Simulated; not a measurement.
Cr2OSSe:
```yaml
crystal:
  lattice:
    - [3.86606, 0.00000, 0.00000]
    - [0.00000, 3.86606, 0.00000]
    - [0.00000, 0.00000, 33.00000]
  atoms:
    - { symbol: O, position: [0.00000, 0.00000, 0.50926] }
    - { symbol: Cr, position: [0.00000, 0.50000, 0.50287] }
    - { symbol: Cr, position: [0.50000, 0.00000, 0.50287] }
    - { symbol: Se, position: [0.50000, 0.50000, 0.45145] }
    - { symbol: S, position: [0.50000, 0.50000, 0.54855] }
```
The run is spin-polarised.
Free-standing layer in the xy plane with vacuum along z and no interaction between images.

Relaxed with PBE.

### Question
All from PBE in a plane-wave PAW code, unless another level is named. Give the magnetic order.

### Answer
antiferromagnetic.

Space group P4mm (V2Se2O-type). The layer was typed in or built on a layer type; whether it exists free-standing was not checked. The PBE relaxation kept the symmetry of its start, as lowered by the spin order; its stability against distortions is not shown here. Magnetic state: antiferromagnetic, chosen from 5 collinear starts compared on coarse meshes (ties went to the first, and starts can fall back to one state), not a proven ground state. No Hubbard U is applied.

Potentials: the later of the program's two PAW sets.
